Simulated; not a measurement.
Ga₂Cu in space group P4/mmm (No. 123; Ga on 2h, Cu on 1a) at seven volumes, the unnamed program at the PBE level (PAW), shape and atoms relaxed at each. One row is withheld.

```json
[
 {"V (Å³/atom)": "14.487", "P (GPa)": "?"},
 {"V (Å³/atom)": "14.964", "P (GPa)": "5.56"},
 {"V (Å³/atom)": "15.442", "P (GPa)": "2.53"},
 {"V (Å³/atom)": "15.919", "P (GPa)": "0.00"},
 {"V (Å³/atom)": "16.397", "P (GPa)": "-2.08"},
 {"V (Å³/atom)": "16.874", "P (GPa)": "-3.76"},
 {"V (Å³/atom)": "17.352", "P (GPa)": "-5.10"}
]
```

Fit the shown pressures and predict the withheld one.

P = (3/2)B₀(x^(7/2) − x^(5/2))[1 + (3/4)(B′ − 4)(x − 1)] with x = (V₀/V)^(2/3). Least squares on the six rows gives V₀ = 15.918 Å³/atom, B₀ = 75.7 GPa, B′ = 5.66. At V = 14.487, x = 1.0648 and P = 9.31 GPa. The run itself gave 9.21 GPa.

The workflow started from an entry of the Crystallography Open Database (COD). Its standing as an ambient phase is unchecked. Symmetry was held in the PBE relaxation; its stability against distortions is not shown here. No spin polarisation was allowed.

Potentials: the later of the program's two PAW sets.
